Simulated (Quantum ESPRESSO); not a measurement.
# Quadrupole interaction in HfO₂ (changed cell)

```
CELL_PARAMETERS angstrom
      3.55802     0.00000     0.00000
      0.00000     3.55802     0.00000
      0.00000     0.00000     5.17186
ATOMIC_POSITIONS crystal
  Hf 0.50000 0.50000 0.50000
  Hf 0.00000 0.00000 0.00000
  O  0.00000 0.50000 0.68948
  O  0.00000 0.50000 0.18948
  O  0.50000 0.00000 0.81052
  O  0.50000 0.00000 0.31052
```
The cell was made here from a computed Materials Project entry: O3 and its equivalents moved by 0.04 Å along (0.00, 0.00, -1.00), space group kept. The parent is HfO2 in P4₂/nmc. Stability against distortions was not tested. The run has no spin polarisation.

Convention: |Vzz| is the largest principal value, η_Q = (Vxx − Vyy)/Vzz, |C_Q| = |eQVzz/h|. Cores are frozen. Against all-electron runs on small test molecules, this scheme's |Vzz| missed by −2 to +6 % on O. Hf had no test against all-electron runs. Spin–orbit coupling is left out, a limit on Hf.

Quadrupole moments taken as inputs (sizes, barn, from the tables of PySCF and pymatgen): ¹⁷⁷Hf 3.37, ¹⁷O 0.0256.

Task: What do the calculations give at each independent site (field gradients by the PAW reconstruction of the field gradient on a scalar-relativistic PBE ground state (a modified build of Quantum ESPRESSO, JTH datasets), 22.5 Ha, k-mesh 6×6×5 through Γ)?

Result: 
```tsv
site	site symmetry	Vzz (10²¹ V/m²)	η_Q	∣C_Q∣ (MHz)
Hf (atoms 1, 2)	-4m2	18.07	0.00	1470 (¹⁷⁷Hf)
O (atoms 3, 4, 5, 6)	2mm	1.19	0.21	0.73 (¹⁷O)
```
